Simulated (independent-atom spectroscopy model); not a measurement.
## Simulated characterisation of RbLuSe₂

Density 5.977 g/cm³ (from a cell in the Crystallography Open Database); formula mass 418 g/mol; mass fractions Rb 20.4 %, Lu 41.8 %, Se 37.7 %.

**X-ray optical constants.** Calculated from Henke scattering factors for independent atoms, n = 1 − δ + iβ; rough below about 100 eV and near edges. The attenuation length counts photoabsorption alone, and no critical angle is given where β exceeds 0.3 δ.

```tsv
hν (eV)	δ	β	attenuation length (μm)	critical angle (°)
88.3	1.672e-02	1.498e-02	0.0746	–
91.84	1.523e-02	1.489e-02	0.0722	–
277	5.461e-03	5.453e-03	0.0653	–
300	5.078e-03	4.600e-03	0.0715	–
392.4	3.691e-03	2.506e-03	0.100	–
396	3.651e-03	2.451e-03	0.102	–
524.9	2.392e-03	1.183e-03	0.159	–
676.8	1.551e-03	5.700e-04	0.256	–
4510.8	5.021e-05	6.726e-06	3.25	0.574
```

The total electron density is 1.51 per Å³.

**Photon attenuation.** Computed as the mass-weighted sum of elemental attenuation coefficients from the Elam tables.

| hν (keV) | μ/ρ (cm²/g) | half-value layer (mm) | photo (%) | coherent (%) | incoherent (%) |
| --- | --- | --- | --- | --- | --- |
| 5.97 | 248.0 | 0.00468 | 98.2 | 1.8 | 0.0 |
| 8.048 | 113.7 | 0.0102 | 96.9 | 3.1 | 0.0 |
| 10 | 120.9 | 0.00959 | 97.6 | 2.3 | 0.0 |
| 17.4 | 79.29 | 0.0146 | 98.0 | 1.9 | 0.1 |
| 19.5 | 58.80 | 0.0197 | 97.7 | 2.2 | 0.1 |
| 20 | 55.01 | 0.0211 | 97.6 | 2.3 | 0.2 |
| 40 | 8.534 | 0.136 | 93.2 | 5.5 | 1.3 |
| 122.1 | 1.261 | 0.919 | 85.5 | 5.8 | 8.6 |
| 150 | 0.7667 | 1.51 | 79.7 | 6.6 | 13.7 |
| 511 | 0.1002 | 11.6 | 23.4 | 5.1 | 71.6 |

**Core-loss edges.** Calculated core-loss signals from Born partial cross sections, each subshell integrated from its own tabulated edge; fine structure, white lines and giant resonances are missing. Listed are K, p, d and f edges from 35 to 3200 eV; where a pair is split by more than 0.35 of the window only the lower edge is given, and overlap of windows is ignored.

Conditions: 200 keV beam, collection semi-angle 20 mrad, window 100 eV.

```tsv
edge (eV)	assignment	relative intensity	cross section (b)
55	Se M4,5	100.0	150000
112	Rb M4,5	24.2	72600
161	Se M2,3	7.2	10800
196	Lu N4,5	3.1	9140
239	Rb M2,3	2.5	7450
359	Lu N3	0.56	1690
1434	Se L3	0.26	392
1589	Lu M5	0.17	506
1804	Rb L3	0.078	233
2024	Lu M3	0.031	92.6
```

**Photoelectron survey.** Simulated survey. Each area is atoms × Dirac-Hartree-Slater cross section × dipole angular factor (unpolarised light) × TPP-2M mean free path, with flat transmission and tabulated elemental binding energies, so there are no chemical shifts. The TPP-2M gap parameter is set to 0, which shortens the paths if the solid is an insulator. At this photon energy non-dipole terms are ignored and TPP-2M is extrapolated. Listed are full shells bound by more than 14 eV, with kinetic energy above 150 eV and area above 1 % of the strongest (a doublet is listed only if both partners pass the cuts on binding and kinetic energy, and then whole if its stronger partner passes 1 %); Auger lines and the 2s levels of N, O and F are left out, and shallow levels are bands in real solids.

Conditions: photon energy 2984.3 eV, 90° between source and analyser.

| binding energy (eV) | assignment | relative intensity |
| --- | --- | --- |
| 15.3 | Rb 4p3/2 | 1.4 |
| 16.3 | Rb 4p1/2 | 0.73 |
| 26.7 | Lu 5p3/2 | 3.3 |
| 30.5 | Rb 4s | 1.2 |
| 33.6 | Lu 5p1/2 | 1.8 |
| 54.6 | Se 3d5/2 | 3.4 |
| 55.5 | Se 3d3/2 | 2.4 |
| 57.3 | Lu 5s | 1.9 |
| 112.0 | Rb 3d5/2 | 3.4 |
| 113.0 | Rb 3d3/2 | 2.4 |
| 160.7 | Se 3p3/2 | 17.7 |
| 166.5 | Se 3p1/2 | 9.4 |
| 196.3 | Lu 4d5/2 | 27.1 |
| 206.1 | Lu 4d3/2 | 19.6 |
| 229.6 | Se 3s | 13.5 |
| 239.1 | Rb 3p3/2 | 12.7 |
| 248.7 | Rb 3p1/2 | 6.7 |
| 326.7 | Rb 3s | 8.4 |
| 359.2 | Lu 4p3/2 | 23.2 |
| 412.4 | Lu 4p1/2 | 11.3 |
| 506.8 | Lu 4s | 9.4 |
| 1433.9 | Se 2p3/2 | 94.5 |
| 1474.3 | Se 2p1/2 | 48.9 |
| 1589.0 | Lu 3d5/2 | 100.0 |
| 1639.0 | Lu 3d3/2 | 68.9 |
| 1652.0 | Se 2s | 44.2 |
| 1804.0 | Rb 2p3/2 | 54.2 |
| 1864.0 | Rb 2p1/2 | 27.6 |
| 2024.0 | Lu 3p3/2 | 42.6 |
| 2065.0 | Rb 2s | 19.5 |
| 2264.0 | Lu 3p1/2 | 15.3 |
| 2491.0 | Lu 3s | 8.9 |
